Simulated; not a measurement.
A starting guess for ScAl$_{3}$:

```
CELL_PARAMETERS angstrom
     -2.01174     2.01174     4.48104
      2.01174    -2.01174     4.48104
      2.01174     2.01174    -4.48104
ATOMIC_POSITIONS crystal
  Al 0.50000 0.50000 0.00000
  Al 0.75000 0.25000 0.50000
  Al 0.25000 0.75000 0.50000
  Sc 0.00000 0.00000 0.00000
```

**Question.** What pressure does the unnamed program at the r²SCAN level (PAW) find here?

**Answer.** -2.6 GPa.

**Question.** Cell and atoms are relaxed under the start's symmetry. What changes?

**Answer.** The volume shrinks by 3.1 % and the energy changes by -6 meV/atom; space group I4/mmm. Structure at the end of this first relaxation, on a 12×12×12 k-mesh:
```
CELL_PARAMETERS angstrom
     -2.00162     2.00162     4.38456
      2.00162    -2.00162     4.38456
      2.00162     2.00162    -4.38456
ATOMIC_POSITIONS crystal
  Al 0.50000 0.50000 0.00000
  Al 0.75000 0.25000 0.50000
  Al 0.25000 0.75000 0.50000
  Sc 0.00000 0.00000 0.00000
```

The cell is a constructed one: a structure type filled with these elements; the Crystallography Open Database copy checked does not list it. Its standing as an ambient phase is unchecked. Symmetry was held in the r²SCAN relaxation; its stability against distortions is not shown here. No spin polarisation was allowed.

Potentials: the later of the program's two PAW sets.
